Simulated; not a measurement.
Consider the following.

TaRu:
```
TaRu
1.0
    3.05622     0.00000     0.00000
    0.00000     3.05622     0.00000
    0.00000     0.00000     3.42403
Ta Ru
1 1
Cartesian
  1.52811   1.52811   1.71201
  0.00000   0.00000   0.00000
```

This is the PBE-relaxed structure. Tensor components refer to the Cartesian frame of this cell.

Question: All from PBE in a plane-wave PAW code, unless another level is named. Give the Poisson's ratio.

Answer: 0.37.

Question: What about the highest zone-centre frequency?

Answer: 147 cm^-1.

Question: Give the elastic constants (relaxed ions, GPa).

Answer: C11 = 377, C12 = 185, C13 = 201, C33 = 346, C44 = 66.5, C66 = 65.8.

Space group P4/mmm (L1₀ or tetragonal B2). The workflow started from a Materials Project entry (that database holds measured and hypothetical structures alike); the Crystallography Open Database files this formula in space group No. 123, but the cells were not matched. Its standing as an ambient phase is unchecked. The PBE relaxation kept the symmetry of its start; of distortions, only those at the zone centre were tested. No spin polarisation was allowed. As this level gives no gap, shear constants depend on the k-mesh and smearing (Fermi–Dirac, 0.1 eV here). As this level gives no gap, phonon frequencies hold no LO–TO term and depend on the k-mesh and smearing (Fermi–Dirac, 0.1 eV here). Scalar-relativistic: spin–orbit coupling is off unless named, which matters more the heavier the elements.

Potentials: the later of the program's two PAW sets.
